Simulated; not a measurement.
Each is relaxed and computed with DFT-r²SCAN with PAW potentials. Which is the only metal?
A) InSe, P6_3/mmc (In on 4f, Se on 4f)
B) ZrAs, P6_3/mmc (Zr on 4f, As on 2a, As on 2d)
C) B6As, R-3m (B on 18h, B on 18h, As on 6c)
D) Te2Mo, P6_3/mmc (Te on 4f, Mo on 2c)

B, ZrAs, P6_3/mmc (Zr on 4f, As on 2a, As on 2d). ZrAs: metal; InSe: gap 0.95 eV (direct); B6As: gap 2.88 eV (indirect); Te2Mo: gap 1.06 eV (indirect). Standing as an ambient phase not checked: ZrAs, P6_3/mmc (Zr on 4f, As on 2a, As on 2d); B6As, R-3m (B on 18h, B on 18h, As on 6c). Weakly bound layers, chains or molecules computed without a dispersion correction, so cells and soft constants are ill determined: InSe, P6_3/mmc (In on 4f, Se on 4f); Te2Mo, P6_3/mmc (Te on 4f, Mo on 2c). All cells were relaxed under the symmetry of their starts (and spin orders); stability against distortions was not tested throughout. Rows with no word on spin ran without spin polarisation. Spin–orbit coupling is left out wherever it is not named.

Potentials: the earlier of the program's two PAW sets. The files were generated under PBE; for other functionals the program regenerates the frozen cores, and for LDA and PBEsol the local potential too.
